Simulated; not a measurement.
TiP₄Si₂:
```
CELL_PARAMETERS angstrom
      3.53764     0.00000     0.00000
     -1.76882     3.06369     0.00000
      0.00000     0.00000    45.00000
ATOMIC_POSITIONS crystal
  P  0.33333 0.66667 0.39674
  Si 0.66667 0.33333 0.41886
  P  0.66667 0.33333 0.46833
  Ti 0.00000 0.00000 0.50000
  P  0.33333 0.66667 0.53167
  Si 0.33333 0.66667 0.58114
  P  0.66667 0.33333 0.60326
```
Free-standing layer in the xy plane with vacuum along z and no interaction between images.

Relaxed with PBE.

Q: All from plane-wave PAW PBE, unless another level is named. Give the electronic character.

A: metallic.

Q: Predict the work function.

A: 5.10 eV.

Space group P-3m1 (MA2Z4 (octahedral core, outer Z over the far inner Z)-type). The layer was typed in or built on a layer type; whether it exists free-standing was not checked. The PBE relaxation kept the symmetry of its start; its stability against distortions is not shown here. No spin polarisation was allowed.

Potentials: the later of the program's two PAW sets.
